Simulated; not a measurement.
## RaH2 (fluorite structure)

The computed numbers are results of PBE, scalar-relativistic (no spin polarisation) in a plane-wave PAW code at 600 eV, Γ-centred 10×10×10 mesh, 0.05 eV Gaussian smearing. The datasets are the program's generated set soft_2.

```xyz
3
Lattice="0.0000 3.2761 3.2761 3.2761 0.0000 3.2761 3.2761 3.2761 0.0000" Properties=species:S:1:pos:R:3 pbc="T T T"
Ra    0.0000    0.0000    0.0000
H     1.6380    1.6380    1.6380
H     4.9141    4.9141    4.9141
```

The start was a prototype's sites filled with these elements, not a measured cell.

The cell above was scaled in volume, its shape and atoms being fixed by the lattice's symmetry. Energies are counted from the cell above.

Cell and atoms are those of this level's equilibrium.

| V (Å³/atom) | ΔE (meV/atom) | P from the stress (GPa) |
| --- | --- | --- |
| 22.152 | 6.00 | 1.57 |
| 22.503 | 3.08 | 1.10 |
| 22.972 | 0.73 | 0.52 |
| 23.441 | 0.00 | -0.01 |
| 23.910 | 0.75 | -0.49 |
| 24.378 | 2.84 | -0.93 |
| 25.082 | 8.23 | -1.51 |
| 25.785 | 16.01 | -2.02 |

Task: Do the energies and the pressures agree? Compare −ΔE/ΔV between neighbouring points (1 meV/Å³ = 0.1602 GPa) with the mean of their pressures.

Result: 
```tsv
interval (Å³/atom)	−ΔE/ΔV (GPa)	mean P (GPa)
22.15 to 22.50	1.3	1.3
22.50 to 22.97	0.8	0.8
22.97 to 23.44	0.2	0.3
23.44 to 23.91	-0.3	-0.3
23.91 to 24.38	-0.7	-0.7
24.38 to 25.08	-1.2	-1.2
25.08 to 25.78	-1.8	-1.8
```
They differ by 0.01 GPa at most.

Task: What do the two routes give for V0, B0 and B0′?

Result: A third-order Birch–Murnaghan fit of the energies: V0 = 23.43 Å³/atom, B0 = 25 GPa, B0′ = 3.7. A polynomial of P in ln V, with B = −dP/d ln V at P = 0: V0 = 23.43 Å³/atom, B0 = 25 GPa, B0′ = 3.7.

B0·V0 = 25.2 GPa × 23.43 Å³ = 3.69 eV/atom sets the scale: near the minimum ΔE ≈ ½ B0 V0 x², with x = V/V0 − 1, and a pressure of 0.25 GPa squeezes the volume by about 1 %. At the ends of the curve: x = −5.5 % predicts 5.5 meV/atom and the run gives 6.0; x = +10.1 % predicts 18.6 meV/atom and the run gives 16.0. The lopsidedness is anharmonic: atoms resist being pushed together more than being pulled apart.

For elements this heavy, spin–orbit coupling would shift levels and gaps; it isn't included here.

Cost: 8 of the runs behind this (PBE single point; inputs of 3 atoms) needed 4.4 to 27 s of wall time each (median 5.1 s), on 2 threads (processor not recorded). The program was a development build.
